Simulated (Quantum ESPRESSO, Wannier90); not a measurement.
**Tight-binding from DFT: Te2W monolayer**

```
begin unit_cell_cart
ang
    3.5615500966    0.0000000000    0.0000000000
   -1.7807750483    3.0843928605    0.0000000000
    0.0000000000    0.0000000000   17.5876846572
end unit_cell_cart
begin atoms_frac
Te   0.3333333333 -0.3333333333 -0.1019942286
Te   0.3333333333 -0.3333333333  0.1019942286
W   -0.3333333333  0.3333333333  0.0000000000
end atoms_frac
```

Structure: Materials Project mp-1019322, symmetrised, not relaxed again. Method: PBEsol plane waves in Quantum ESPRESSO 7.5 (PseudoDojo norm-conserving files, 66 Ry, no spin polarisation, no spin-orbit coupling), Bloch states on a 12×12×1 mesh through Γ, Wannier90 4.0.1. Density: 12×12×1 mesh, cold smearing 0.01 Ry. The layer is cut from the bulk entry, unrelaxed, and repeats every 17.6 Å along c. Spin-orbit coupling is left out although heavy elements are present.

A tight-binding model is made by disentanglement and projection with no localisation steps (num_iter = 0), so the 17 orbitals stay atom-like: hydrogen-like Te: s;p; W: s;p;d, axes along x, y, z; frozen window up to 2.51 eV relative to the valence-band maximum. It follows pw.x to 2.1 meV rms for states up to 2.0 eV relative to the valence-band maximum. Matrix elements depend on this choice of orbitals and windows.

**Question.** What are the on-site energies relative to the valence-band maximum, and how fast do the hoppings decay?

**Answer.** 
```tsv
atom	orbitals	energy (eV)
Te1	s	-9.19
Te1	pz	-0.37
Te1	px py	-0.74
Te2	s	-9.19
Te2	pz	-0.36
Te2	px py	-0.74
W3	s	1.61
W3	pz	5.55
W3	px py	6.12
W3	dz2 dx2-y2 dxy	0.04
W3	dxz dyz	0.06
```

| distance of the centres (Å) | largest modulus (eV) |
|---|---|
| 2–3 | 1.5 |
| 3–4 | 1.1 |
| 4–5 | 0.71 |
| 5–6 | 0.22 |
| 6–7 | 0.25 |
| 7–8 | 0.19 |
| 8–9 | 0.053 |
| 9–10 | 0.052 |
| 10–11 | 0.089 |
| 11–12 | 0.017 |
| 12–13 | 0.028 |
